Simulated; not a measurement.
### Question
CuCl2 in space group C2/m (No. 12; Cu on 2a, Cl on 4i) is relaxed with the unnamed program at the PBE level (PAW). What lattice parameters of the conventional cell result?

### Answer
a = 7.790 Å, b = 3.324 Å, c = 7.545 Å, β = 120.0°.

### Question
Give the free coordinates with the occupied sites.

### Answer
In one choice of origin and axes:

| atom | site | symmetry | x | y | z |
|---|---|---|---|---|---|
| Cu | 2a | 2/m | 0.0000 | 0.0000 | 0.0000 |
| Cl | 4i | m | 0.0030 | 0.5000 | 0.2084 |

### Question
Is it a metal or does it have a gap at this level?

### Answer
A gap of 0.17 eV, indirect.

The workflow started from a Materials Project entry (that database holds measured and hypothetical structures alike); the Crystallography Open Database files this formula in space group No. 12, but the cells were not matched. Its standing as an ambient phase is unchecked. Symmetry was held in the PBE relaxation; its stability against distortions is not shown here. Spin order of the final state: ferromagnetic, the only order run, not a proven ground state. The cell computed holds one magnetic atom, so no antiferromagnetic order was within reach. The volume lies over 15 % above that of the usual cell of this phase: another minimum, or an error of the functional. No Hubbard U is applied. A crystal of weakly bound chains computed without a dispersion correction: the cell and the soft elastic constants depend strongly on that.

Potentials: the later of the program's two PAW sets.
